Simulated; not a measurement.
Input file for the program:

Input:
```yaml
crystal:
  lattice:
    - [2.7298936074, 0.0, 0.0]
    - [-1.3649468037, 2.3641572136, 0.0]
    - [0.0, 0.0, 4.3743880301]
  atoms:
    - { symbol: Tc, position: [0.3333333333, 0.6666666667, 0.75] }
    - { symbol: Tc, position: [0.6666666667, 0.3333333333, 0.25] }
kpoints:
  mp_grid: { grid: [17, 17, 9] }
hamiltonian:
  xc: r2scan
  dispersion: d4
  pseudopotentials: { paw: { folder: ./paw }, kind: paw }
scf:
  occupations: { method: gaussian, width: 0.1 }
relax:
  f_tol: 0.01
  max_steps: 60
  cell: { stress_tol: 0.015 }
output: { eigenvalues: true }
```

Output (shortened):

```
Pseudopotential: Tc, paw, valence charge 15
Functional definition: r2SCAN
Crystal: 2 atoms, lattice volume = 28.232 Å³
Basis set: ecut = 500 eV, 699 PW (Γ), exchange–correlation on 80×80×128 points (64 copies of the dense FFT grid, shifted against one another)
Bands: 19, of which v1, the nominal top of the filled ones, is band 15 counted from 1 (14 counted from 0)
Symmetry: 24 space group operations
Space group: P63/mmc (ITA 194), of the structure as read, at distance tolerance 3.0e-5 Å
k-points: 165 of 2601
SCF iter   1: F=—  HF=-10819.864819 eV  |F-HF|=—  |Δ(HF+E_count)|=         —  Δρ=5.96e-2  dr2=9.52e-1  dr2_τ=1.14e-1  ethr=3.10e-3  ⟨swp⟩=4.9  Hψ=12509  notcnv=0
preconditioner: auto → none
SCF iter   2: F=—  HF=-10819.631100 eV  |F-HF|=—  |Δ(HF+E_count)|=   2.34e-1  Δρ=2.62e-2  dr2=1.78e-1  dr2_τ=3.18e-2  ethr=3.10e-3  ⟨swp⟩=2.7  Hψ=6087  notcnv=0  defer=15
SCF iter   3: F=—  HF=-10819.606357 eV  |F-HF|=—  |Δ(HF+E_count)|=   2.47e-2  Δρ=4.36e-3  dr2=3.26e-3  dr2_τ=3.34e-4  ethr=5.92e-4  ⟨swp⟩=2.5  Hψ=5884  notcnv=0  defer=15
SCF iter   4: F=—  HF=-10819.607672 eV  |F-HF|=—  |Δ(HF+E_count)|=   1.31e-3  Δρ=8.41e-4  dr2=1.92e-4  dr2_τ=4.86e-5  ethr=1.09e-5  ⟨swp⟩=2.0  Hψ=5584  notcnv=0  defer=15
SCF iter   5: F=—  HF=-10819.607606 eV  |F-HF|=—  |Δ(HF+E_count)|=   6.64e-5  Δρ=1.44e-4  dr2=5.26e-6  dr2_τ=4.91e-7  ethr=6.41e-7  ⟨swp⟩=3.0  Hψ=5688  notcnv=0  defer=15
SCF iter   6: F=—  HF=-10819.607609 eV  |F-HF|=—  |Δ(HF+E_count)|=   3.25e-6  Δρ=2.66e-5  dr2=1.31e-7  dr2_τ=2.07e-8  ethr=1.75e-8  ⟨swp⟩=3.0  Hψ=5641  notcnv=0  defer=15
SCF iter   7: F=-10819.607609 eV  HF=-10819.607609 eV  |F-HF|=6.33e-10  |Δ(HF+E_count)|=   2.65e-8  Δρ=3.03e-6  dr2=1.78e-9  dr2_τ=3.53e-10  ethr=3.33e-10  ⟨swp⟩=5.1  Hψ=10614  notcnv=0
SCF 1 converged in 7 iterations: F = -10819.607609 eV  dr2 = 1.78e-9
relax step   1: F+E_penalty+E_count = -10819.60760881 eV  Δ(F+E_penalty+E_count) = +0.000e0 eV  max|allowed force component| = 4.048e-17 eV/Å  Δτ_max = 0.0000 Å  P = +0.130 GPa  Ω = 28.232 Å³  (7 SCF iters, dr2 threshold 1.00e-7 eV, accepted)
Crystal: 2 atoms, lattice volume = 28.262 Å³
iter 1 solved again at ethr=4.05e-8 eV; its pass at ethr=3.10e-3 eV (dr2=1.22e-5 eV) is discarded
SCF iter   1: F=—  HF=-10819.607472 eV  |F-HF|=—  |Δ(HF+E_count)|=         —  Δρ=2.74e-4  dr2=1.67e-5  dr2_τ=2.25e-4  ethr=4.05e-8  ⟨swp⟩=3.1  Hψ=17001  notcnv=0
preconditioner: auto → none
SCF iter   2: F=—  HF=-10819.607598 eV  |F-HF|=—  |Δ(HF+E_count)|=   1.27e-4  Δρ=1.04e-4  dr2=9.53e-7  dr2_τ=1.17e-6  ethr=4.05e-8  ⟨swp⟩=2.0  Hψ=5581  notcnv=0
SCF iter   3: F=—  HF=-10819.607598 eV  |F-HF|=—  |Δ(HF+E_count)|=   2.06e-7  Δρ=5.45e-5  dr2=2.00e-7  dr2_τ=2.77e-8  ethr=4.64e-10  ⟨swp⟩=6.2  Hψ=12937  notcnv=0
SCF iter   4: F=-10819.607599 eV  HF=-10819.607599 eV  |F-HF|=2.91e-9  |Δ(HF+E_count)|=   1.26e-7  Δρ=1.65e-5  dr2=2.79e-8  dr2_τ=1.05e-8  ethr=4.64e-10  ⟨swp⟩=4.0  Hψ=10014  notcnv=0
SCF 2 converged in 4 iterations: F = -10819.607599 eV  dr2 = 2.79e-8
relax step   2: F+E_penalty+E_count = -10819.60759862 eV  Δ(F+E_penalty+E_count) = +1.019e-5 eV  max|allowed force component| = 4.626e-18 eV/Å  Δτ_max = 0.0000 Å  P = -0.214 GPa  Ω = 28.262 Å³  energy of the carried Pulay correction = -1.608e-5 eV  (4 SCF …
Crystal: 2 atoms, lattice volume = 28.244 Å³
iter 1 solved again at ethr=6.24e-9 eV; its pass at ethr=3.10e-3 eV (dr2=1.87e-6 eV) is discarded
SCF iter   1: F=—  HF=-10819.607593 eV  |F-HF|=—  |Δ(HF+E_count)|=         —  Δρ=9.56e-5  dr2=2.28e-6  dr2_τ=4.78e-5  ethr=6.24e-9  ⟨swp⟩=3.1  Hψ=17339  notcnv=0
preconditioner: auto → none
SCF iter   2: F=—  HF=-10819.607625 eV  |F-HF|=—  |Δ(HF+E_count)|=   3.17e-5  Δρ=3.45e-5  dr2=1.77e-7  dr2_τ=2.63e-7  ethr=6.24e-9  ⟨swp⟩=2.0  Hψ=5644  notcnv=0
SCF iter   3: F=-10819.607625 eV  HF=-10819.607625 eV  |F-HF|=9.42e-9  |Δ(HF+E_count)|=   2.54e-8  Δρ=1.63e-5  dr2=1.97e-8  dr2_τ=3.40e-9  ethr=5.80e-10  ⟨swp⟩=5.1  Hψ=11674  notcnv=0
SCF 3 converged in 3 iterations: F = -10819.607625 eV  dr2 = 1.97e-8
relax step   3: F+E_penalty+E_count = -10819.60762475 eV  Δ(F+E_penalty+E_count) = -2.614e-5 eV  max|allowed force component| = 1.850e-17 eV/Å  Δτ_max = 0.0000 Å  P = -0.004 GPa  Ω = 28.244 Å³  energy of the carried Pulay correction = -6.319e-6 eV  (3 SCF …
Crystal: 2 atoms, lattice volume = 28.244 Å³
iter 1 solved again at ethr=4.49e-9 eV; its pass at ethr=3.10e-3 eV (dr2=1.35e-6 eV) is discarded
SCF iter   1: F=—  HF=-10819.607629 eV  |F-HF|=—  |Δ(HF+E_count)|=         —  Δρ=1.64e-5  dr2=1.97e-8  dr2_τ=3.46e-9  ethr=4.49e-9  ⟨swp⟩=4.0  Hψ=23266  notcnv=0
preconditioner: auto → none
SCF iter   2: F=—  HF=-10819.607629 eV  |F-HF|=—  |Δ(HF+E_count)|=   7.47e-9  Δρ=8.69e-6  dr2=5.36e-9  dr2_τ=4.44e-10  ethr=6.57e-11  ⟨swp⟩=2.1  Hψ=4175  notcnv=0
SCF iter   3: F=—  HF=-10819.607629 eV  |F-HF|=—  |Δ(HF+E_count)|=   3.82e-9  Δρ=1.45e-6  dr2=3.66e-10  dr2_τ=2.81e-10  ethr=1.79e-11  ⟨swp⟩=2.3  Hψ=4920  notcnv=0
SCF iter   4: F=—  HF=-10819.607629 eV  |F-HF|=—  |Δ(HF+E_count)|=  7.28e-11  Δρ=1.83e-7  dr2=5.72e-12  dr2_τ=2.15e-12  ethr=1.22e-12  ⟨swp⟩=2.1  Hψ=5254  notcnv=0
SCF iter   5: F=-10819.607629 eV  HF=-10819.607629 eV  |F-HF|=1.82e-12  |Δ(HF+E_count)|=    0.00e0  Δρ=3.83e-8  dr2=1.82e-13  dr2_τ=1.10e-13  ethr=1.00e-12  ⟨swp⟩=5.0  Hψ=12238  notcnv=0
SCF 4 converged in 5 iterations: F = -10819.607629 eV  dr2 = 1.82e-13
relax step   4: F+E_penalty+E_count = -10819.60762920 eV  Δ(F+E_penalty+E_count) = -4.450e-6 eV  max|allowed force component| = 2.371e-17 eV/Å  Δτ_max = 0.0000 Å  P = -0.004 GPa  Ω = 28.244 Å³  stress off target by 8.17e-3 GPa  SCF on the basis re-selected at …
basis re-selected at this cell: Δ(F+E_penalty+E_count) = -4.450e-6 eV, ΔP = +0.000 GPa vs the last step
the relaxation is at rest under the 24 symmetry operations that the run kept from its start: a minimum is not shown …
SCF converged after 5 iterations
Stability not checked: this state was not tested for a lower state beside it, because too few of the mixer's solves of this state at the end of the SCF gave a …
Free energy (F): -10819.607629 eV
Harris-Foulkes:  -10819.607629 eV  (|F-HF|=1.82e-12)
Internal energy: -10819.598273 eV  (E = F + TS)
E sigma→0 (E₀):  -10819.602951 eV
Entropy (-TS):   -0.009356 eV (-4.678 meV/atom)
Fermi energy:    22.601802 eV
--- Per-component energies (eV) ---
  E_band       = -115.562433
  E_kinetic    = 1247.855196
  E_local      = -2337.900421  (includes V_loc(G=0)·N_el)
  E_nonlocal   = 569.464362
  E_hartree    = 631.151028
  E_xc         = -469.302787
  E_vxc        = -664.896100  (∫ρ·V_xc dr)
  E_paw        = -6588.891108  (= ΣΔE_a)
  E_vpaw       = -237.403442  (= ΣTr[D̂ρ^β])
  E_aug_tail   = -0.000057  (compensation charges beyond the density's cutoff)
  E_vtau       = 45.015985  (kinetic-family band-sum trace: ∫τ·v_τ [+ j·A + Jᵃ·Aᵃ] dr)
  E_ewald      = -3871.084784
  E_disp       = -0.402619  (pairwise vdW)
  E_core_change = -0.487083  (= ΣΔE_core)
  E_smearing   = -0.009356  (= −TS)
  E_closure    =  0.000000  (closes the sum)
  Σ components = -10819.607629   (vs F -10819.607629, Δ=0.00e0)
  [band-id]    e_kinetic+e_local+e_nonlocal+2·e_hartree+e_vxc+e_vpaw+e_augmentation_tail+e_vtau = -115.562421   (vs E_band -115.562433, Δ=1.26e-5)
--- Forces (eV/Å), atoms counted from 1 ---
  atom   1  Tc     0.00000000     0.00000000     0.00000000
  atom   2  Tc     0.00000000     0.00000000     0.00000000
  max |Σ_I F_I| component: 4.63e-18 eV/Å
--- Stress (GPa, compression-positive) ---
       -0.002081       0.000000       0.000000
        0.000000      -0.002081       0.000000
        0.000000       0.000000      -0.008174
  P = ⅓ Tr σ = -0.0041 GPa (-0.041 kbar)
--- Band table (eV; the first three rows and the last of 165) ---
  k-point 0: bands = ["-46.2717", "-45.9913", "-18.2014", "-16.9601", "-16.9601", "-16.7515", "-16.7515", "-16.7055", "14.8811", "16.8321", "20.9818", "20.9818", "21.0602", "21.7450", "21.7450", "22.4790", "22.4790", "24.3601", "25.3250"]
  k-point 1: bands = ["-46.2634", "-45.9999", "-18.1588", "-16.9539", "-16.9539", "-16.7579", "-16.7579", "-16.7535", "15.0267", "16.8787", "20.9045", "20.9045", "20.9808", "21.6573", "21.6573", "22.6782", "22.6782", "23.9384", "25.3364"]
  k-point 2: bands = ["-46.2395", "-46.0248", "-18.0354", "-16.9360", "-16.9360", "-16.8905", "-16.7762", "-16.7762", "15.4413", "16.9975", "20.7751", "20.7770", "20.7770", "21.4355", "21.4355", "22.9289", "23.1565", "23.1565", "25.3194"]
  k-point 164: bands = ["-45.9545", "-45.9512", "-17.9075", "-17.8960", "-17.5975", "-17.5190", "-16.9816", "-16.9678", "18.3466", "18.4949", "19.0764", "19.2935", "20.6702", "20.7342", "22.4361", "22.7476", "25.3527", "25.4657", "32.1194"]
--- Relaxed structure (3 steps of the walk, 3 accepted, 1 SCFs on fresh bases) ---
  F+E_penalty+E_count = -10819.60762920 eV   max|allowed force component| = 2.371e-17 eV/Å   (the final SCF, on the basis selected at the relaxed cell)
  cell:  # Å, volume = 28.2436 Å³
    - [2.7311168640154166, 0.0, 0.0]
    - [-1.3655584320077083, 2.365216584941441, 0.0]
    - [0.0, 0.0, 4.3722893578871815]
  atoms:
    - { symbol: Tc, position: [0.3333333333333333, 0.6666666666666666, 0.75] }
    - { symbol: Tc, position: [0.6666666666666666, 0.3333333333333333, 0.25] }
```

Cost: around 30 core-seconds (rough) on shared cores.

Space group P6_3/mmc (hcp (Mg type)). The r²SCAN+D4 relaxation kept the symmetry of its start. No spin polarisation was allowed. The pairwise dispersion correction was not fitted to metals. Scalar-relativistic: spin–orbit coupling is off unless named, which matters more the heavier the elements.

Potentials: the earlier of the program's two PAW sets. The files were generated under PBE; for other functionals the program regenerates the frozen cores, and for LDA and PBEsol the local potential too.

The program is a plane-wave DFT code.
